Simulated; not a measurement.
C in space group C2/m (No. 12; C on 4i, C on 4i, C on 4i, C on 4i) under volume change, DFT-PBEsol with PAW potentials, shape and atoms relaxed at each volume.

```json
[
 {"V (Å³/atom)": "5.349", "E − E(relaxed) (meV/atom)": "71.5", "P (GPa)": "46.58"},
 {"V (Å³/atom)": "5.525", "E − E(relaxed) (meV/atom)": "30.2", "P (GPa)": "28.81"},
 {"V (Å³/atom)": "5.702", "E − E(relaxed) (meV/atom)": "7.2", "P (GPa)": "13.39"},
 {"V (Å³/atom)": "5.878", "E − E(relaxed) (meV/atom)": "0.0", "P (GPa)": "-0.01"},
 {"V (Å³/atom)": "6.054", "E − E(relaxed) (meV/atom)": "6.6", "P (GPa)": "-11.65"},
 {"V (Å³/atom)": "6.231", "E − E(relaxed) (meV/atom)": "25.1", "P (GPa)": "-21.75"},
 {"V (Å³/atom)": "6.407", "E − E(relaxed) (meV/atom)": "53.9", "P (GPa)": "-30.52"}
]
```

Question: What does a third-order Birch–Murnaghan fit give for V₀, B₀ and B′?

Answer: V₀ = 5.88 Å³/atom, B₀ = 415 GPa, B′ = 3.7.

The start of the workflow was typed in or built on a structure type; the Crystallography Open Database copy checked does not list it. It is not the phase usual at ambient conditions (space group No. 194, 227). The PBEsol relaxation kept the symmetry of its start; its stability against distortions is not shown here.

Potentials: the earlier of the program's two PAW sets. The files were generated under PBE; for other functionals the program regenerates the frozen cores, and for LDA and PBEsol the local potential too.
